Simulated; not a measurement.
Relaxed-ion elastic tensor of P in space group I4_132 (No. 214; P on 8a) in GPa (Voigt order), PBEsol (plane waves, PAW); density 1.88 g/cm³, 27.34 Å³ per atom.

```tsv
	1	2	3	4	5	6
1	44.1	41.9	41.9	0.0	0.0	0.0
2	41.9	44.1	41.9	0.0	0.0	0.0
3	41.9	41.9	44.1	0.0	0.0	0.0
4	0.0	0.0	0.0	8.6	0.0	0.0
5	0.0	0.0	0.0	0.0	8.6	0.0
6	0.0	0.0	0.0	0.0	0.0	8.6
```

Question: Is the crystal mechanically stable?

Answer: Yes: the smallest eigenvalue of C is 2.2 GPa.

Question: Work out the Voigt, Reuss and Hill averages.

Answer: K_V = 42.6, K_R = 42.6, K_H = 42.6; G_V = 5.6, G_R = 2.3, G_H = 4.0 GPa.

Question: Give Young's modulus, Poisson's ratio, Pugh's ratio and the universal anisotropy index.

Answer: E = 9KG/(3K + G) = 11.5 GPa; ν = 0.45; K/G = 10.76 (ductile by the Pugh limit of 1.75); A_U = 5G_V/G_R + K_V/K_R − 6 = 7.09.

Question: Estimate the sound speeds and the Debye temperature.

Answer: v_l = √((K + 4G/3)/ρ) = 5050 m/s, v_t = √(G/ρ) = 1450 m/s, mean 1650 m/s; Θ = (h/k)(3n/4πV)^(1/3) v_m = 164 K.

Question: Give the Zener ratio and Young's modulus along [100], [110] and [111].

Answer: A = 2C44/(C11 − C12) = 7.78; 1/E = S11 − 2(S11 − S12 − S44/2)Γ with Γ = 0, 1/4, 1/3 gives 3.3, 9.3, 24.2 GPa.

Question: Solve the Christoffel equation for the three sound speeds along [100], [110], [111].

Answer: Eigenvalues of C_ijkl n_j n_l equal ρv². In km/s, slowest first: [100] 2.14, 2.14, 4.84; [110] 0.77, 2.14, 5.24; [111] 1.38, 1.38, 5.36.

The start of the workflow was typed in or built on a structure type; neither database checked (COD, Materials Project) lists it. It is not the phase usual at ambient conditions (space group No. 64). The PBEsol relaxation kept the symmetry of its start. At this level the phase is dynamically unstable (imaginary phonons). The volume moved by 30 % from the start of the relaxation. As this level gives no gap, shear constants depend on the k-mesh and smearing (Fermi–Dirac, 0.1 eV here). On the denser mesh and wider smearing of the elastic run this cell carries a stress of 0.4 GPa.

Potentials: the earlier of the program's two PAW sets. The files were generated under PBE; for other functionals the program regenerates the frozen cores, and for LDA and PBEsol the local potential too.
